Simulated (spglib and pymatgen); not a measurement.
# TaSe$_{2}$ in P6₃/mmc

Space group P6₃/mmc (No. 194); a = b = 3.488 Å, c = 26.349 Å, α = β = 90.00°, γ = 120.00°

| atom | site | symmetry | x | y | z |
|---|---|---|---|---|---|
| Ta | 2a | -3m. | 0.0000 | 0.0000 | 0.0000 |
| Ta | 2b | -6m2 | 0.0000 | 0.0000 | 0.2500 |
| Se | 4f | 3m. | 0.3333 | 0.6667 | 0.0621 |
| Se | 4f | 3m. | 0.6667 | 0.3333 | 0.1871 |

Task: Decompose the zone-centre vibrations into irreducible representations and say which are IR or Raman active.

Result: Point group 6/mmm, 12 atoms in the primitive cell, 36 modes. Γ = 2A1g + 3B1g + 2E1g + 3E2g + 4A2u + 3B2u + 4E1u + 3E2u. Acoustic: A2u + E1u. IR active: 3A2u + 3E1u. Raman active: 2A1g + 2E1g + 3E2g. Silent: 3B1g + 3B2u + 3E2u. (Labels as in phonopy's character tables, standard setting.)

Coordinates from mp-501 of the Materials Project (computed, not measured). By spglib and pymatgen, symprec 0.01 Å.
